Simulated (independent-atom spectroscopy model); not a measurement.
## X-ray reflectivity of ZnSe / IrO₂ / Al₂O₃ / Si

Calculated: specular X-ray reflectivity by Parratt recursion with Névot-Croce roughness and Henke factors; no beam divergence or background; θ is the grazing angle of incidence, not 2θ. Photon energy 8047.8 eV; layers from the top.

```tsv
layer	density (g/cm³)	thickness (nm)	roughness of its top (nm)
ZnSe	4.55	1.95	0.65
IrO₂	10.88	3.24	0.33
Al₂O₃	3.37	33.6	0.56
Si	2.33	substrate	0.24
```

(θ (°), log₁₀ R): (0.080, -0.01), (0.110, -0.01), (0.140, -0.02), (0.170, -0.03), (0.200, -0.03), (0.230, -0.04), (0.260, -0.07), (0.290, -0.34), (0.320, -0.31), (0.350, -0.53), (0.380, -0.53), (0.410, -0.64), (0.440, -0.82), (0.470, -0.84), (0.500, -0.93), (0.530, -1.12), (0.560, -1.20), (0.590, -1.24), (0.620, -1.40), (0.650, -1.59), (0.680, -1.63), (0.710, -1.70), (0.740, -1.91), (0.770, -2.10), (0.800, -2.12), (0.830, -2.21), (0.860, -2.47), (0.890, -2.67), (0.920, -2.66), (0.950, -2.74), (0.980, -3.02), (1.010, -3.28), (1.040, -3.21), (1.070, -3.20), (1.100, -3.45), (1.130, -3.80), (1.160, -3.69), (1.190, -3.58), (1.220, -3.78), (1.250, -4.26), (1.280, -4.19), (1.310, -4.00), (1.340, -4.21), (1.370, -5.02), (1.400, -4.93), (1.430, -4.64), (1.460, -5.08), (1.490, -5.77), (1.520, -4.98), (1.550, -5.21)

The reflectivity stays below one half from 0.29° on. Away from its ends the grid shows 6 minima deeper than 0.02 in log₁₀ R, and log₁₀ R is -5.2 at 1.55°. Above the critical angle this step would barely resolve the fastest fringes.
